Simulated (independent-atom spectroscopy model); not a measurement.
# X-ray optical constants of Cs₂Se₃

Material: Cs₂Se₃, density 4.41 g/cm³ (from a cell in the Crystallography Open Database). With n = 1 − δ + iβ, δ and β are computed by summing Henke factors over the formula unit; they are rough near edges. The attenuation length counts photoabsorption alone, and no critical angle is given where β exceeds 0.3 δ.

| hν (eV) | δ | β | attenuation length (μm) | critical angle (°) |
| --- | --- | --- | --- | --- |
| 63.1 | 1.835e-02 | 6.309e-03 | 0.248 | – |
| 91.84 | -5.659e-03 | 3.129e-02 | 0.0343 | – |
| 150 | 1.408e-02 | 8.263e-03 | 0.0796 | – |
| 183.3 | 8.617e-03 | 5.473e-03 | 0.0984 | – |
| 392.4 | 2.637e-03 | 1.248e-03 | 0.201 | – |
| 929.7 | 5.709e-04 | 2.815e-04 | 0.377 | – |
| 1740 | 2.147e-04 | 9.376e-05 | 0.605 | – |
| 11700 | 5.471e-06 | 2.827e-07 | 29.8 | 0.190 |
| 17479.3 | 2.518e-06 | 1.343e-07 | 42.0 | 0.129 |
| 20100 | 1.907e-06 | 7.973e-08 | 61.6 | 0.112 |

The total electron density is 1.12 per Å³.
